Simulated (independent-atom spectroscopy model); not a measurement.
Simulated: angle-resolved photoelectron peak ratio of a uniform film on a substrate, with effective attenuation lengths from TPP-2M inelastic mean free paths (nominal band gaps) corrected for elastic scattering by the single-scattering albedo, Dirac-Hartree-Slater cross sections, magic-angle geometry in the dipole approximation. Angles are from the surface normal. Film WS₂ (7.48 g/cm³) on Si (2.33 g/cm³), photon energy 9251.7 eV, peaks W 3p3/2 (film) and Si 1s (substrate).

Attenuation lengths: 7.95 nm for the film peak in the film, 8.40 nm for the substrate peak in the film and 12.1 nm in the substrate.

Task: The model is R = R∞·[1 − exp(−d/(L_f cos θ))]/exp(−d/(L_s cos θ)), with L_f and L_s the lengths of the film and substrate peaks in the film, and R∞ = 1.158 the ratio of the two bulk signals. How thick is the film?

| emission angle (°) | film/substrate ratio |
| --- | --- |
| 0 | 0.122 |
| 10 | 0.124 |
| 20 | 0.130 |
| 30 | 0.142 |
| 40 | 0.161 |
| 45 | 0.176 |
| 50 | 0.195 |
| 55 | 0.220 |

Result: d = 0.80 nm. At normal emission 1 − exp(−d/L_f) = 0.0957 and exp(−d/L_s) = 0.909, which gives R ≈ 0.122.
